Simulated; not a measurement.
Input and command of a plane-wave DFT calculation:

```yaml
crystal:
  lattice:
    - [1.702711758, -5.9716372305, 0.0]
    - [1.702711758, 5.9716372305, 0.0]
    - [-1.6964385785, 0.0, 4.8023628964]
  atoms:
    - { symbol: Cu, position: [0.33358397, 0.67744775, 0.2671695] }
    - { symbol: Cu, position: [0.67744775, 0.33358397, 0.7671695] }
    - { symbol: Cu, position: [0.31540829, 0.15956471, 0.23276091] }
    - { symbol: Cu, position: [0.15956471, 0.31540829, 0.73276091] }
    - { symbol: O, position: [0.91693662, 0.16642981, 0.00010614] }
    - { symbol: O, position: [0.81395022, 0.22715632, 0.53709697] }
    - { symbol: O, position: [0.22715632, 0.81395022, 0.03709697] }
    - { symbol: O, position: [0.16642981, 0.91693662, 0.50010614] }
    - { symbol: O, position: [0.52686089, 0.44013719, 0.96275922] }
    - { symbol: O, position: [0.44013719, 0.52686089, 0.46275922] }
basis:
  ecutwfc: 380
kpoints:
  mp_grid: { grid: [12, 12, 8] }
hamiltonian:
  xc: pbe
scf:
  occupations: { method: gaussian, width: 0.01 }
output:
  forces: true
  stress: true
  eigenvalues: true
```

```bash
dft run input.yaml --threads 2 --pin off --max-ram 5120MiB --backend cpu --events-out ev --progress --plain --runs-dir out
```

Processor: Intel(R) Xeon(R) Processor @ 2.50GHz (Skylake/Cascade Lake), 2 threads, on a host shared with other jobs.

Question: How long does it run, and how much memory does it take?

Answer: About 2.8 min on 2 threads of Intel(R) Xeon(R) Processor @ 2.50GHz (Skylake/Cascade Lake), with other jobs on the host, peak memory 1.4 GiB. 
